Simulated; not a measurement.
An input:

Input:
```yaml
crystal:
  lattice:
    - [3.4479245141, 0.0, 0.0]
    - [-1.7239622571, 2.9859902196, 0.0]
    - [0.0, 0.0, 5.5450330832]
  atoms:
    - { symbol: Tl, position: [0.3333333333, 0.6666666667, 0.75] }
    - { symbol: Tl, position: [0.6666666667, 0.3333333333, 0.25] }
kpoints:
  mp_grid: { grid: [14, 14, 8] }
basis: { xc_grid: 2 }
hamiltonian:
  xc: pbesol
  pseudopotentials: { paw: { folder: ./paw }, kind: paw }
scf:
  occupations: { method: gaussian, width: 0.1 }
relax:
  f_tol: 0.01
  max_steps: 60
  cell: { stress_tol: 0.008 }
output: { eigenvalues: true }
```

**Question.** How many symmetry operations and irreducible k-points will the run report?

**Answer.** 24 operations, 120 of 1568 k-points.

**Question.** With a cutoff of 420 eV, how many plane waves at Γ?

**Answer.** 1099.

It took about 40 core-seconds (a rough figure) on shared server cores.

Space group P6_3/mmc (hcp (Mg type)). Symmetry was held in the PBEsol relaxation. Scalar-relativistic: spin–orbit coupling is off unless named, which matters more the heavier the elements.

Potentials: the earlier of the program's two PAW sets. The files were generated under PBE; for other functionals the program regenerates the frozen cores, and for LDA and PBEsol the local potential too.

The program is a plane-wave DFT code.
